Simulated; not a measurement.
AlAs (wurtzite)

```
CELL_PARAMETERS angstrom
      4.04122     0.00000     0.00000
     -2.02061     3.49980     0.00000
      0.00000     0.00000     6.64341
ATOMIC_POSITIONS crystal
  Al 0.66667 0.33333 0.99985
  Al 0.33333 0.66667 0.49985
  As 0.66667 0.33333 0.62535
  As 0.33333 0.66667 0.12535
```

The slice is a (1 -1 0 0) plane (indices of the conventional cell) through the point (0.333, 0.667, 0.500) (fractional), spanned by u = [110] and v = [001] in vectors of this cell: u (4.04 Å) and v (6.64 Å, at 90° to u). It covers one period; positions are fractions (u, v).

These are PBE (plane waves to 420 eV, PAW, scalar-relativistic) values and carry that method's errors. k mesh 9×9×5. Near the nuclei the fields are pseudised (PAW); where an atom keeps semicore shells as valence, they peak there. AlAs was placed on the wurtzite prototype; in this space group it isn't among the measured cells at hand, so whether it has been observed is unchecked; the measured ambient cells at hand have space group No. 216. AlAs was relaxed with its symmetry unable to fall. The PAW data are the program's earlier set.

**Question.** What is the valence density on the shortest Al–As line in this plane (2.49 Å), at its midpoint?

**Answer.** 0.46 e/Å³.

**Question.** What is the ELF at the midpoint of the shortest Al–As line in this plane (2.49 Å)?

**Answer.** 0.90.

**Question.** The ELF has a maximum in the middle third of the Al–As line. Where, and how high?

**Answer.** 0.92, 1.0 Å from Al.

**Question.** Predict the map of the electron localisation function (ELF) on the slice.

**Answer.** 
```
|xxx.=**++==++**=.xx|
|xx :-==------==-: x|
|++==--::....::--==+|
|@@%*+-..    ..-+*%@|
|@@@%*-.      .-*%@@|
|@@@%*=:      :=*%@@|
|%%%%#+-.    .-+#%%%|
|#####*=:    :=*####|
|++****+-.  .-+****+|
|xx=****=:..:=****=x|
|xxx+*##+-::-+##*+xx|
|xxx+###*=::=*###+xx|
|xxx+#%%#+--+#%%#+xx|
|xx=*#%%#+--+#%%#*=x|
|=+*#%%%#+--+#%%%#*+|
|***##%#*=--=*#%##**|
|***###*+-::-+*###**|
|++++++=-::::-=+++++|
|-----::::::::::----|
|........::::.......|
|      ..:--:..     |
|      .:----:.     |
|     .:-====-:.    |
|    .:-==++==-:.   |
|...::-=++++++=-::..|
|:::-=++**++**++=-::|
|::-+************+-:|
|.:=*####****####*=:|
|  -*%%%##**##%%%*- |
|xx.+%%%##**##%%%+.x|
|xxx=#%%##**##%%#=xx|
|xxx:*###****###*:xx|
```
Scale: ten equal steps from 0.03 (start of ' ') to 0.92 (end of '@'), in the order ' .:-=+*#%@'. Values: electron localisation function (ELF). The map has 19 points along u (one character each, u = 0 at the left) and 32 along v (v = 0 in the bottom row). Points within 0.5 Å of a nucleus are blanked (x), as the pseudised field means little there.
